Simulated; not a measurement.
One crystal and one scan (energy against volume) at two levels, r2SCAN (plane waves to 500 eV, PAW, scalar-relativistic) and PBE (plane waves to 420 eV, PAW, scalar-relativistic), each from its own relaxed cell, both on an 11×10×4 k-mesh. The cell shown is that of r2SCAN.

Sr$_{4}$GaSi$_{3}$ (space group Pmm2)

```
Sr4GaSi3
1.0
    4.14618     0.00000     0.00000
    0.00000     4.78769     0.00000
    0.00000     0.00000    11.51683
Sr Ga Si
4 1 3
Cartesian
  0.00000   0.00000   4.19759
  0.00000   2.39384   9.89350
  2.07309   2.39384   1.60461
  2.07309   0.00000   7.35572
  0.00000   0.00000   0.72263
  0.00000   2.39384   6.48323
  2.07309   2.39384   5.06156
  2.07309   0.00000  10.74837
```

This relaxed cell (volume V₀) is scaled evenly in all directions, its shape held. The atoms relax within the cell's symmetry.

E stands for the smeared free energy. Sr4GaSi3 was relaxed with its symmetry unable to fall. This structure of Sr4GaSi3 comes from the Materials Project and wasn't matched to a measured cell, so whether it has been observed is unchecked. With the shape held, the modulus is that of even scaling; a crystal free to change shape is softer. Percentages come from the unrounded values. Both scans cover V/V₀ from 0.840 to 1.160.

Results of r2SCAN:

- Lattice constant a (Å): 4.146
- Lattice constant b (Å): 4.788
- Lattice constant c (Å): 11.52
- Relaxed volume (Å³/atom): 28.58
- Pressure at the smallest volume (GPa): 10.8
- Energy cost of the largest compression (meV/atom): 133
- Energy cost of the largest expansion (meV/atom): 76
- Bulk modulus at fixed cell shape B₀ (third-order Birch-Murnaghan fit) (GPa): 42.9
- Pressure for 5 % compression (fit) (GPa): 2.5

Question: What does PBE give for the same quantities?

Answer: 
```
quantity                                                                       PBE     r2SCAN − PBE
---------------------------------------------------------------------------  -----  ---------------
Lattice constant a (Å)                                                       4.155  -0.009 (-0.2 %)
Lattice constant b (Å)                                                       4.781  +0.007 (+0.1 %)
Lattice constant c (Å)                                                       11.57   -0.05 (-0.5 %)
Relaxed volume (Å³/atom)                                                     28.74   -0.16 (-0.6 %)
Pressure at the smallest volume (GPa)                                         10.0      +0.8 (+8 %)
Energy cost of the largest compression (meV/atom)                              124        +9 (+7 %)
Energy cost of the largest expansion (meV/atom)                                 70        +6 (+9 %)
Bulk modulus at fixed cell shape B₀ (third-order Birch-Murnaghan fit) (GPa)   39.5    +3.4 (+8.5 %)
Pressure for 5 % compression (fit) (GPa)                                       2.3      +0.2 (+8 %)
```

r2SCAN gives the higher value for: pressure at the smallest volume; energy cost of the largest compression; energy cost of the largest expansion; bulk modulus at fixed cell shape B₀; pressure for 5 % compression; and, by only 0.1 %, lattice constant b. r2SCAN gives the slightly lower value for: lattice constant a; lattice constant c; relaxed volume (each by at most 0.6 %). Neither level is exact: the differences show how much the result hangs on the functional.

(Under strain, the slope of the energy per volume gives the stress and its curvature an elastic modulus.)
